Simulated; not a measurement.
# Al3C2: balancing the decomposition

Theory: DFT PBE, scalar-relativistic, plane waves, PAW. Settings: cutoff 420 eV, Γ-centred meshes spaced at most about 0.3 Å⁻¹, and about 0.25 Å⁻¹ or finer for metals (2π included), Gaussian smearing. No spin polarisation.

Energies over the elements count from the elements' standard structures at the same level, with no fitted energy shifts.

All energies are static (0 K, no zero-point motion). In Al3C2 P6/mmm an odd number of electrons in the primitive cell allows no gap without spin; a larger cell or a magnetic state could open one. The reference form of C is held partly by dispersion forces, which this level lacks.

A trial structure of Al3C2 (reached from: random cell; relaxed: space group P6/mmm (No. 191), a = 5.330 Å, c = 2.875 Å) has a formation energy of 0.490 eV/atom. At its composition the lowest mixture among the elements and 1 reference phase computed alike (others may be missing) consists of these:

| phase | source | ΔE_f (eV/atom) |
| --- | --- | --- |
| Al (solid) | element | 0.000 |
| Al4C3 (R-3m) | COD | -0.089 |

Problem. Write the balanced decomposition and find its energy per atom, per formula unit and per mole of formula units.

Solution. Balancing Al and C gives 3 Al3C2 → Al + 2 Al4C3. The left side holds 15 atoms, and the products take 1/15 (Al) and 14/15 (Al4C3) of them. The mixture therefore lies at 1/15 × (0.000) + 14/15 × (-0.089) = -0.083 eV/atom. The reaction energy is -0.083 − (0.490) = -0.573 eV/atom. Times 5 atoms that is -2.865 eV per Al3C2, and times 96.485 it is -276 kJ per mole of Al3C2. Decomposition is downhill, so the trial structure is unstable against this mixture.
